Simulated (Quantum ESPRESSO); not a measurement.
Field gradients of MgH2 from a PBE PAW density (pw.x of a modified build of Quantum ESPRESSO, JTH datasets) with the all-electron reconstruction of Petrilli and co-workers, 30 Ha, k-mesh 5×5×5 through Γ:

```yaml
crystal:
  lattice:
    - [4.86375, 0.00000, 0.00000]
    - [0.00000, 4.64601, 0.00000]
    - [0.00000, 0.00000, 4.73867]
  atoms:
    - { symbol: Mg, position: [0.97039, 0.73607, 0.74844] }
    - { symbol: Mg, position: [0.02961, 0.26393, 0.24844] }
    - { symbol: Mg, position: [0.52961, 0.73607, 0.24844] }
    - { symbol: Mg, position: [0.47039, 0.26393, 0.74844] }
    - { symbol: H, position: [0.24279, 0.55397, 0.02882] }
    - { symbol: H, position: [0.75721, 0.44603, 0.52882] }
    - { symbol: H, position: [0.25721, 0.55397, 0.52882] }
    - { symbol: H, position: [0.74279, 0.44603, 0.02882] }
    - { symbol: H, position: [0.37978, 0.09363, 0.36114] }
    - { symbol: H, position: [0.62022, 0.90637, 0.86114] }
    - { symbol: H, position: [0.12022, 0.09363, 0.86114] }
    - { symbol: H, position: [0.87978, 0.90637, 0.36114] }
```
Geometry: a computed entry of the Materials Project; it was not checked against measured cells. It is MgH2 in Pca2₁; whether this form has been observed was not checked. Stability against distortions was not tested.

Vzz is the sum of three terms, each taken along its main axis: the smooth valence density, the ions (nucleus and frozen core) with the augmentation charges of all other spheres, and the all-electron minus smooth density in the atom's own sphere. The split hangs on the datasets.  Cores are frozen. Against all-electron runs on small test molecules, this scheme's |Vzz| missed by −3 to +1 % on H. Mg had no test against all-electron runs. Where η passes 0.9 the sign of Vzz means little.

| site | smooth valence density | ions and other spheres | own sphere | Vzz (a.u.) |
|---|---|---|---|---|
| Mg (atoms 1, 2, 3, 4) | 0.020 | -0.013 | [?] | [?] |
| H2 (atoms 9, 10, 11, 12) | 0.105 | -0.154 | [?] | [?] |

### Question
Some entries are withheld; supply them.

### Answer

- Mg (atoms 1, 2, 3, 4), own sphere: 0.108
- Mg (atoms 1, 2, 3, 4), Vzz (a.u.): 0.115
- H2 (atoms 9, 10, 11, 12), own sphere: 0.000
- H2 (atoms 9, 10, 11, 12), Vzz (a.u.): -0.049
